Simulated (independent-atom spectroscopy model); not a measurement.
Model calculation of the angle-resolved photoelectron peak ratio of a uniform film on a substrate, with effective attenuation lengths from TPP-2M inelastic mean free paths (nominal band gaps) corrected for elastic scattering by the single-scattering albedo, Dirac-Hartree-Slater cross sections, magic-angle geometry in the dipole approximation. Angles are from the surface normal. Film Ta (16.44 g/cm³) on Al₂O₃ (3.95 g/cm³), photon energy 1486.7 eV, peaks Ta 4d5/2 (film) and O 1s (substrate).

Attenuation lengths: 1.48 nm for the film peak in the film, 1.20 nm for the substrate peak in the film and 2.06 nm in the substrate.

Q: The model is R = R∞·[1 − exp(−d/(L_f cos θ))]/exp(−d/(L_s cos θ)), with L_f and L_s the lengths of the film and substrate peaks in the film, and R∞ = 1.788 the ratio of the two bulk signals. How thick is the film?

| emission angle (°) | film/substrate ratio |
| --- | --- |
| 0 | 36.1 |
| 10 | 38.0 |
| 20 | 44.6 |
| 30 | 59.9 |
| 40 | 97.3 |
| 45 | 138 |
| 50 | 215 |

A: d = 3.7 nm. At normal emission 1 − exp(−d/L_f) = 0.917 and exp(−d/L_s) = 0.0454, which gives R ≈ 36.1.
